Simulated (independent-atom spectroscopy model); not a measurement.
**Al₃Pt₂: calculated X-ray and electron spectroscopy data**

Density 9.835 g/cm³ (from a DFT-relaxed cell); formula mass 471 g/mol; mass fractions Al 17.2 %, Pt 82.8 %.

**Electron mean free paths.** Computed with TPP-2M (inelastic) and free-atom Dirac partial waves (elastic, transport); the effective attenuation length for overlayers is L = λ(1 − 0.738 ω) with albedo ω = λ/(λ + λ_tr). The TPP-2M gap parameter is set to 0, which shortens the paths if the solid is an insulator. Both formulas are extrapolated above 2 keV.

TPP-2M valence count per formula unit: 29; free-electron plasmon energy 22.4 eV.

```csv
energy (eV),inelastic λ (nm),elastic (nm),transport (nm),albedo,attenuation length (nm)
100,0.474,0.228,0.792,0.374,0.343
200,0.603,0.325,1.58,0.276,0.480
233,0.652,0.359,1.75,0.271,0.521
300,0.751,0.424,2.04,0.269,0.602
500,1.04,0.594,2.68,0.279,0.825
1000,1.70,0.894,4.56,0.271,1.36
1170,1.91,0.978,5.35,0.263,1.54
1400,2.19,1.08,6.41,0.255,1.78
```

**Electron-excited X-ray lines.** Simulated for a thin foil from relativistic binary-encounter-Bethe cross sections with tabulated yields, Coster-Kronig feeding and branching; no absorption or detector response. Only a fixed set of main lines is modelled (Kα, Kβ; from Sc Lℓ, Lη, Lα, Lβ1-4,6,15, Lγ1-3; from Gd Mα and Mβ, which are rough), and Siegbahn partners within 80 eV are merged at their weighted mean. Lines under 0.5 % are left out.

Conditions: 100 keV beam, spectrum up to 10 keV.

Peaks as energy (keV) (assignment, relative intensity): 1.487 (Al Kα1,2, 79.7), 1.554 (Al Kβ1,3, 1.1), 2.050 (Pt Mα1,2, 100.0), 2.127 (Pt Mβ, 46.5), 8.266 (Pt Lℓ, 2.7), 9.362 (Pt Lα2, 5.6), 9.443 (Pt Lα1, 49.7), 9.975 (Pt Lη, 0.54).

**Photoelectron survey.** Simulated without chemical shifts from Dirac-Slater cross sections, dipole angular factors and TPP-2M paths; analyser transmission is flat. The TPP-2M gap parameter is set to 0, which shortens the paths if the solid is an insulator. Listed are full shells bound by more than 14 eV, with kinetic energy above 150 eV and area above 1 % of the strongest (a doublet is listed only if both partners pass the cuts on binding and kinetic energy, and then whole if its stronger partner passes 1 %); Auger lines and the 2s levels of N, O and F are left out, and shallow levels are bands in real solids.

Conditions: photon energy 1486.7 eV, 45° between source and analyser.

```csv
binding energy (eV),assignment,relative intensity
51.7,Pt 5p3/2,10.1
65.3,Pt 5p1/2,4.3
71.2,Pt 4f7/2,89.5
72.6,Al 2p,8.4
74.5,Pt 4f5/2,70.3
101.7,Pt 5s,4.1
117.8,Al 2s,10.0
314.6,Pt 4d5/2,100.0
331.6,Pt 4d3/2,68.9
519.4,Pt 4p3/2,43.3
609.1,Pt 4p1/2,14.9
725.4,Pt 4s,11.4
```

**Photon attenuation.** Mixture-rule values, computed from tabulated elemental coefficients (Elam et al. 2002): photoabsorption, coherent and incoherent scattering.

```csv
hν (keV),μ/ρ (cm²/g),half-value layer (mm),photo (%),coherent (%),incoherent (%)
5,563.4,0.00125,98.8,1.2,0.0
8.048,170.6,0.00413,97.1,2.8,0.0
10,98.29,0.00717,95.9,4.1,0.1
19.8,64.96,0.0108,97.0,2.9,0.1
20,63.32,0.0111,96.9,2.9,0.1
74.6,2.102,0.335,82.0,12.8,5.2
140.5,1.786,0.395,89.1,5.1,5.8
200,0.7578,0.930,81.0,6.4,12.6
356,0.2323,3.03,58.2,7.2,34.5
642,0.1021,6.90,32.1,5.3,62.6
```
